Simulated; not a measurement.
The relaxed structure here is a generated cell of TaSi2: the first start was made by placing the elements on the sites of a structure type, and the end was not matched to a known phase here, so it may be hypothetical. Known forms of TaSi2 include space group No. 181.

One stationary structure of TaSi$_{2}$. Space group Fd-3m (No. 227), cubic Laves (MgCu2 type). Computed with PBEsol (plane waves to 420 eV, PAW, scalar-relativistic).

Space group Fd-3m, origin choice 1 (No. 227); a = b = c = 6.8885 Å, α = β = γ = 90.00°

```json
[
 {"atom": "Si", "site": "16d", "symmetry": ".-3m", "x": "0.6250", "y": "0.6250", "z": "0.6250"},
 {"atom": "Ta", "site": "8a", "symmetry": "-43m", "x": "0.0000", "y": "0.0000", "z": "0.0000"}
]
```
(The calculation used a cell of 6 atoms; values per cell refer to that cell.)

- Volume per atom = 13.62 Å³
- Band gap = no gap (metallic)
- Density of states at the Fermi level = about 0.40 states/eV/atom (0.05 eV Fermi–Dirac broadening, 12×12×12 k-mesh)
- Shortest distances = Si–Si 2.44 Å; Si–Ta 2.86 Å; Ta–Ta 2.98 Å
- k-mesh = 12×12×12

Band energies at high-symmetry points (eV from the Fermi level; labels of this space group; no spin-orbit coupling), from −5 eV up to 1.9 eV:

| point | energies |
|---|---|
| Γ | -2.49 0.51 0.51 0.51 |
| X | -2.93 -2.93 -2.13 -2.13 -1.91 -1.91 -1.81 -1.81 |
| U | -4.17 -4.07 -2.96 -2.05 -1.77 -1.33 -0.89 -0.04 1.06 1.47 |
| K | -4.17 -4.07 -2.96 -2.05 -1.77 -1.33 -0.89 -0.04 1.06 1.47 |
| L | -3.30 -3.05 -3.05 -0.62 -0.51 -0.51 0.95 0.95 1.17 |
| W | -4.76 -4.76 -2.51 -2.51 -1.37 -1.37 -0.04 -0.04 0.98 0.98 |

No spin polarisation in the result.

The run could not lose the symmetry of its start: the end is stationary, and may be a saddle point rather than a minimum.

All atoms sit on sites fixed by symmetry, so only the cell could relax.
